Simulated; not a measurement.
With PBEsol in a plane-wave PAW code, HfSO in the cubic phase (P2_13; Hf on 4a, S on 4a, O on 4a) relaxes to a = 5.645 Å. O has 3 nearest neighbours from 2.06 Å (trigonal planar). Against the elements it lies at -2.58 eV/atom, with no fitted shifts.

It is gapped at this level: 2.75 eV (indirect). The valence maximum lies at Γ and the conduction minimum on the Γ–R line, 79 % of the way from Γ (8 equivalent valleys). The screened hybrid HSE06 puts the gap at 3.99 eV. Gap from PBEsol with spin–orbit coupling: 2.64 eV. Electrons at the band edge weigh 0.82, 0.89, 0.89 mₑ (principal values).

The bulk modulus is 150 GPa.

The workflow started from a Materials Project entry (that database holds measured and hypothetical structures alike); the Crystallography Open Database copy checked does not list it. Whether it is the stable phase at ambient conditions was not checked. The cell was relaxed with PBEsol under the symmetry of its start; its stability against distortions is not shown here. No spin polarisation was allowed. The references are the lowest solids computed at this level, not always the standard phases (solids in place of the gases). Scalar-relativistic: spin–orbit coupling is off unless named, which matters more the heavier the elements.

Potentials: the later of the program's two PAW sets.
